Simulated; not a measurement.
Is this In₂SnTe₂ stable against decomposition?

Method: DFT PBE, scalar-relativistic, plane waves, PAW. All cells share a 420 eV cutoff and Γ-centred k meshes spaced at most about 0.3 Å⁻¹ (about 0.25 or finer for metals, 2π included). No spin polarisation.

Formation energies are uncorrected and refer to the elements' standard structures at the same level. The references include grey tin.

Temperature and zero-point effects are left out. Weakly bound directions are ill-defined at this level, which has no dispersion term (In2SnTe2 C2/m). Spin–orbit coupling, which can matter for Te, is left out. The reference form of Te is held partly by dispersion forces, which this level lacks.

The competitors are the elements and 11 reference phases of this chemical system (from databases or known types, among them In2Te3, In2Te5, In3Te4, In4Te3, In7Te10, InSn2Te3, InSnTe2, InTe), relaxed at the same level; other known phases may be missing.

The candidate was reached from: Na2CN2 type (C2/m).

```xyz
5
Lattice="3.2988 -2.7390 0.0000 3.2988 2.7390 0.0000 -0.2156 0.0000 8.8032" Properties=species:S:1:pos:R:3 pbc="T T T"
In    2.5818    0.0000    1.6472
In    3.8003    0.0000    7.1560
Sn    0.0000    0.0000    0.0000
Te    1.2087    0.0000    5.8673
Te    5.1735    0.0000    2.9359
```

The lowest competing mixture at this composition:

```tsv
phase	space group	source	share of atoms	ΔE_f (eV/atom)
Sn	-	element	0.1000	0.000
In4Te3	Pnnm (No. 58)	Materials Project	0.7000	-0.286
SnTe	Fm-3m (No. 225)	Materials Project	0.2000	-0.288
```

Question: What are the hull's energy here, the candidate's formation energy and its margin?

Answer: The hull lies at -0.258 eV/atom, the weighted sum of the last column. The candidate has -0.093 eV/atom, which is 165 meV/atom above it. The candidate matches no cell in the subsets of the Crystallography Open Database and the Materials Project at hand. It is metastable at best. Whether it is a true minimum wasn't tested by phonons.
